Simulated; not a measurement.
Here is the system:

YN:
```cif
data_N4Y4
_chemical_formula_sum 'N4 Y4'
_space_group_name_H-M_alt 'Fm-3m'
_space_group_IT_number 225
_space_group_name_Hall '-F 4 2 3'
_cell_length_a 4.85616
_cell_length_b 4.85616
_cell_length_c 4.85616
_cell_angle_alpha 90.000
_cell_angle_beta 90.000
_cell_angle_gamma 90.000
loop_
_atom_site_label
_atom_site_type_symbol
_atom_site_symmetry_multiplicity
_atom_site_Wyckoff_symbol
_atom_site_fract_x
_atom_site_fract_y
_atom_site_fract_z
_atom_site_occupancy
N1 N 4 a 0.00000 0.00000 0.00000 1
Y1 Y 4 b 0.50000 0.50000 0.50000 1
```
(The calculation used a cell of 2 atoms; values per cell refer to that cell.)

This is the PBEsol-relaxed structure.

**Question.** All from DFT-PBEsol with PAW potentials, unless another level is named. Estimate the gap with spin–orbit coupling.

**Answer.** 0.05 eV.

**Question.** What about the smallest direct gap on the standard path?

**Answer.** 0.45 eV.

**Question.** Predict the electron effective mass with spin–orbit coupling.

**Answer.** 0.083, 0.083, 1.3 mₑ (principal values).

**Question.** Next, the HSE06 gap on the PBEsol cell?

**Answer.** 1.05 eV.

**Question.** What about the valence-band maximum?

**Answer.** at Γ.

The PBEsol relaxation kept the symmetry of its start. No spin polarisation was allowed. Scalar-relativistic: spin–orbit coupling is off unless named, which matters more the heavier the elements.

Potentials: the later of the program's two PAW sets.
